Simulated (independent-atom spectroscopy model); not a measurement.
Simulated ion backscattering from a thin film (Rutherford cross sections with L'Ecuyer screening, mean atomic weights, no energy loss or resonances); ideal resolution, and atoms about as light as the ion give no peak. Conditions: 2.3 MeV ⁴He ions, scattering angle 170°.

Task: Which composition gives this spectrum?

```
energy (keV)  relative intensity
        2012               100.0
        2079                70.1
```

In this model the signal per atom, relative to the largest, is 0.612 for the peak at 2012, 1.00 for the peak at 2079.

A. Gd₃Sn₇
B. Gd₂Sn₇
C. GdSn₃
D. Gd₂Sn₃

Result: A. Assignments: 2012 Sn, 2079 Gd. Intensity over signal per atom gives Sn 100.0/0.612 ≈ 160, Gd 70.1/1.00 ≈ 70, in the ratio 7 : 3.
